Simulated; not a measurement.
Input file for the program:

Input:
```yaml
crystal:
  lattice:
    - [2.9887474697, 1.7255541561, 2.4015458655]
    - [-2.9887474697, 1.7255541561, 2.4015458655]
    - [0.0, -3.4511083123, 2.4015458655]
  atoms:
    - { symbol: Ni, position: [0.2473922786, 0.7526077214, 0.0] }
    - { symbol: Ni, position: [0.0, 0.2473922786, 0.7526077214] }
    - { symbol: Ni, position: [0.7526077214, 0.0, 0.2473922786] }
    - { symbol: Se, position: [0.2573152516, 0.2573152516, 0.2573152516] }
    - { symbol: Se, position: [0.7426847484, 0.7426847484, 0.7426847484] }
kpoints:
  mp_grid: { grid: [10, 10, 10] }
  band_path:
    path:
      - [[0.0, 0.0, 0.0], [0.5, 0.0, 0.0], [0.5, -0.5, 0.5], [0.4894962549, -0.5105037451, 0.4894962549]]  # Γ-L-T-P_0
      - [[0.4894962549, 0.4894962549, 0.4894962549], [0.0, 0.0, 0.0], [0.5, -0.5, 0.0]]  # P_2-Γ-F
    npoints: 22
hamiltonian:
  xc: r2scan
  pseudopotentials: { kind: paw }
scf:
  n_extra_bands: 10
  convergence: { dr2_threshold: 0.0000000001 }
  occupations: { method: gaussian, width: 0.05 }
checkpoint: { write: metal.run }
output:
  forces: true
  stress: true
  eigenvalues: true
  cutoff_correction: 700 eV
  dos:
    e_range: [-15.0, 12.0]
    de: 0.05
    nscf_kmesh: { grid: [15, 15, 15] }
    projected: { site_lists: { cell: [Ni, Se] } }
```

Output (shortened):

```
Pseudopotential: Ni, paw, valence charge 18
Pseudopotential: Se, paw, valence charge 16
Functional definition: r2SCAN
Crystal: 5 atoms, lattice volume = 74.312 Å³
Basis set: ecut = 500 eV, 1899 PW (Γ), exchange–correlation on 128×128×128 points (64 copies of the dense FFT grid, shifted against one another)
Bands: 53, of which v1, the nominal top of the filled ones, is band 43 counted from 1 (42 counted from 0)
Symmetry: 6 space group operations
Space group: R32 (ITA 155), of the structure as read, at distance tolerance 4.2e-5 Å
k-points: 116 of 1000 (time reversal used)
SCF iter   1: F=—  HF=-28493.364033 eV  |F-HF|=—  |Δ(HF+E_count)|=         —  Δρ=2.11e-2  dr2=2.38e-1  dr2_τ=1.35e-1  ethr=1.77e-3  ⟨swp⟩=6.0  Hψ=22543  notcnv=0  defer=14
preconditioner: auto → LDOS
SCF iter   2: F=—  HF=-28493.577553 eV  |F-HF|=—  |Δ(HF+E_count)|=   2.14e-1  Δρ=1.06e-2  dr2=3.96e-2  dr2_τ=8.96e-4  ethr=2.77e-4  ⟨swp⟩=3.0  Hψ=11949  notcnv=0  defer=437
SCF iter   3: F=—  HF=-28493.576356 eV  |F-HF|=—  |Δ(HF+E_count)|=   1.20e-3  Δρ=1.04e-2  dr2=4.61e-2  dr2_τ=1.18e-4  ethr=4.61e-5  ⟨swp⟩=2.3  Hψ=11477  notcnv=0  defer=437
SCF iter   4: F=—  HF=-28493.568809 eV  |F-HF|=—  |Δ(HF+E_count)|=   7.55e-3  Δρ=3.72e-3  dr2=6.00e-3  dr2_τ=8.22e-5  ethr=4.61e-5  ⟨swp⟩=2.0  Hψ=7853  notcnv=0  defer=437
SCF iter   5: F=—  HF=-28493.567761 eV  |F-HF|=—  |Δ(HF+E_count)|=   1.05e-3  Δρ=8.39e-4  dr2=3.21e-4  dr2_τ=3.34e-6  ethr=6.97e-6  ⟨swp⟩=2.1  Hψ=7968  notcnv=0  defer=437
SCF iter   6: F=—  HF=-28493.567718 eV  |F-HF|=—  |Δ(HF+E_count)|=   4.32e-5  Δρ=9.11e-5  dr2=4.71e-6  dr2_τ=8.84e-8  ethr=3.74e-7  ⟨swp⟩=2.0  Hψ=8095  notcnv=0  defer=437
SCF iter   7: F=—  HF=-28493.567709 eV  |F-HF|=—  |Δ(HF+E_count)|=   8.29e-6  Δρ=8.65e-6  dr2=7.99e-8  dr2_τ=5.70e-9  ethr=5.48e-9  ⟨swp⟩=2.0  Hψ=10660  notcnv=0  defer=437
SCF iter   8: F=—  HF=-28493.567709 eV  |F-HF|=—  |Δ(HF+E_count)|=   4.77e-9  Δρ=3.94e-6  dr2=7.02e-9  dr2_τ=3.10e-10  ethr=9.29e-11  ⟨swp⟩=2.0  Hψ=8428  notcnv=0  defer=437
SCF iter  10: F=-28493.567709 eV  HF=-28493.567709 eV  |F-HF|=1.46e-11  |Δ(HF+E_count)|=  2.76e-10  Δρ=4.30e-7  dr2=6.28e-11  dr2_τ=1.17e-12  ethr=1.00e-12  ⟨swp⟩=8.6  Hψ=32900  notcnv=0
SCF 1 converged in 10 iterations: F = -28493.567709 eV  dr2 = 6.28e-11
NSCF: frozen V_eff on 112 k-points
NSCF: frozen V_eff on 344 k-points
SCF converged after 10 iterations
Free energy (F): -28493.567709 eV
Harris-Foulkes:  -28493.567709 eV  (|F-HF|=1.46e-11)
Internal energy: -28493.564840 eV  (E = F + TS)
E sigma→0 (E₀):  -28493.566275 eV
Entropy (-TS):   -0.002870 eV (-0.574 meV/atom)
Estimated correction to a cutoff of 700 eV: -0.008102 eV
Fermi energy:    14.159903 eV
--- Per-component energies (eV) ---
  E_band       = -1772.535322
  E_kinetic    = 1092.332277
  E_local      = -16780.906619  (includes V_loc(G=0)·N_el)
  E_nonlocal   = 754.243417
  E_hartree    = 7496.168706
  E_xc         = -432.179978
  E_vxc        = -560.960594  (∫ρ·V_xc dr)
  E_paw        = -8803.191422  (= ΣΔE_a)
  E_vpaw       = -1305.473383  (= ΣTr[D̂ρ^β])
  E_aug_tail   = 0.000268  (compensation charges beyond the density's cutoff)
  E_vtau       = 35.890929  (kinetic-family band-sum trace: ∫τ·v_τ [+ j·A + Jᵃ·Aᵃ] dr)
  E_ewald      = -11815.601742
  E_core_change = -4.429746  (= ΣΔE_core)
  E_smearing   = -0.002870  (= −TS)
  E_closure    =  0.000000  (closes the sum)
  Σ components = -28493.567709   (vs F -28493.567709, Δ=0.00e0)
  [band-id]    e_kinetic+e_local+e_nonlocal+2·e_hartree+e_vxc+e_vpaw+e_augmentation_tail+e_vtau = -1772.536293   (vs E_band -1772.535322, Δ=-9.71e-4)
--- Forces (eV/Å), atoms counted from 1 ---
  atom   1  Ni     0.00185045     0.00000000     0.00000000
  atom   2  Ni    -0.00092522     0.00160254     0.00000000
  atom   3  Ni    -0.00092522    -0.00160254     0.00000000
  atom   4  Se     0.00000000     0.00000000    -0.00092306
  atom   5  Se     0.00000000     0.00000000     0.00092306
  max |Σ_I F_I| component: 1.53e-16 eV/Å
--- Stress (GPa, compression-positive) ---
       -0.004972       0.000000       0.000000
        0.000000      -0.004972       0.000000
        0.000000       0.000000      -0.004324
  P = ⅓ Tr σ = -0.0048 GPa (-0.048 kbar)
--- Band table (eV; the first three rows and the last of 116) ---
  k-point 0: bands = ["-92.6586", "-92.6465", "-92.6465", "-51.7283", "-51.7283", "-51.7037", "-51.6679", "-51.6447", "-51.6447", "-51.4328", "-51.4328", "-51.4124", "-35.5387", "-35.5371", "-35.5352", "-35.5352", "-35.5348", "-35.5348", "-35.5248", …
  k-point 1: bands = ["-92.6585", "-92.6473", "-92.6458", "-51.7343", "-51.7215", "-51.7037", "-51.6686", "-51.6453", "-51.6443", "-51.4331", "-51.4323", "-51.4125", "-35.5387", "-35.5372", "-35.5352", "-35.5352", "-35.5348", "-35.5348", "-35.5248", …
  k-point 2: bands = ["-92.6580", "-92.6483", "-92.6454", "-51.7392", "-51.7146", "-51.7032", "-51.6707", "-51.6460", "-51.6443", "-51.4333", "-51.4316", "-51.4127", "-35.5386", "-35.5373", "-35.5352", "-35.5352", "-35.5348", "-35.5348", "-35.5248", …
  k-point 115: bands = ["-92.6505", "-92.6505", "-92.6505", "-51.7495", "-51.7003", "-51.6855", "-51.6855", "-51.6504", "-51.6504", "-51.4292", "-51.4292", "-51.4163", "-35.5385", "-35.5383", "-35.5349", "-35.5349", "-35.5347", "-35.5347", "-35.5248", …
```

Cost: about 5 core-minutes (a rough figure) on shared cores.

The first step of the workflow began from a Materials Project structure, measured or hypothetical; the Crystallography Open Database files this formula in space group No. 155, but the cells were not matched. Whether it is the stable phase at ambient conditions was not checked. Symmetry was held in the r²SCAN relaxation; its stability against distortions is not shown here. No spin polarisation was allowed. Scalar-relativistic: spin–orbit coupling is off unless named, which matters more the heavier the elements.

Potentials: the later of the program's two PAW sets.

The program is a plane-wave DFT code.
